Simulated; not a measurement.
ScIr3:
```
ScIr3
1.0
   -1.96607     1.96607     3.91799
    1.96607    -1.96607     3.91799
    1.96607     1.96607    -3.91799
Ir Sc
3 1
Direct
  0.50000   0.50000   0.00000
  0.75000   0.25000   0.50000
  0.25000   0.75000   0.50000
  0.00000   0.00000   0.00000
```

Relaxed with r²SCAN. Special points in fractions of this cell's reciprocal vectors: Γ (0.000, 0.000, 0.000); X (0.000, 0.000, 0.500); P (0.250, 0.250, 0.250); N (0.000, 0.500, 0.000); M (0.500, 0.500, -0.500); S (0.313, 0.687, -0.313); S0 (-0.313, 0.313, 0.313); R (-0.126, 0.126, 0.500); G (0.500, 0.500, -0.126).

Task: List the band energies nearest the Fermi level at these points for the unnamed program at the r²SCAN level (PAW).

Result: In eV from the Fermi level; about four levels below and three above (degenerate sets whole), none deeper than 8.9 eV; points with the same levels are listed once.

```
k                    below           above
-  -----------------------  --------------
Γ  -1.27 -1.27 -1.27 -0.94  0.11 1.99 2.89
X  -1.78 -1.70 -1.09 -0.78  0.03 0.26 0.57
P  -1.20 -1.20 -1.17 -0.53  0.46 2.81 2.81
N  -2.08 -1.27 -1.26 -1.11  0.69 1.09 1.23
M  -2.35 -1.23 -1.23 -1.04  0.21 0.21 0.25
S  -1.55 -1.49 -1.05 -0.87  0.14 0.66 1.25
R  -1.96 -1.43 -0.28 -0.03  0.07 0.16 0.82
```

Space group I4/mmm. A made-up cell: these elements were put on the sites of a structure type; neither database checked (COD, Materials Project) lists it. Its standing as an ambient phase is unchecked. Symmetry was held in the r²SCAN relaxation; whether a distortion lowers the energy is not shown. The run is not spin-polarised. Scalar-relativistic: spin–orbit coupling is off unless named, which matters more the heavier the elements.

Potentials: the earlier of the program's two PAW sets. The files were generated under PBE; for other functionals the program regenerates the frozen cores, and for LDA and PBEsol the local potential too.
